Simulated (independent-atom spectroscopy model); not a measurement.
# X-ray fluorescence of Rb₂TiCl₆

Material: Rb₂TiCl₆, density 2.935 g/cm³ (from a cell in the Crystallography Open Database). Calculated with the Sherman equation for a thick sample under monochromatic light: primary fluorescence only, ideal detector. Only a fixed set of main lines is modelled (Kα, Kβ; from Sc Lℓ, Lη, Lα, Lβ1-4,6,15, Lγ1-3; from Gd Mα and Mβ, which are rough), and Siegbahn partners within 80 eV are merged at their weighted mean. Lines under 1 keV or 0.3 % are left out.

Conditions: 59.54 keV photons, incidence 45°, take-off 45° from the surface.

```
energy (keV)  assignment  relative intensity  depth (μm)
      13.375    Rb Kα1,2               100.0          81
      14.958    Rb Kβ1,3                20.9         110
      15.185      Rb Kβ2                 2.5         110
```

The depth is the 1/e sampling depth of each line in this geometry.

No peak is listed for Ti, Cl: its lines are not excited, lie outside the range or fall under the cut.
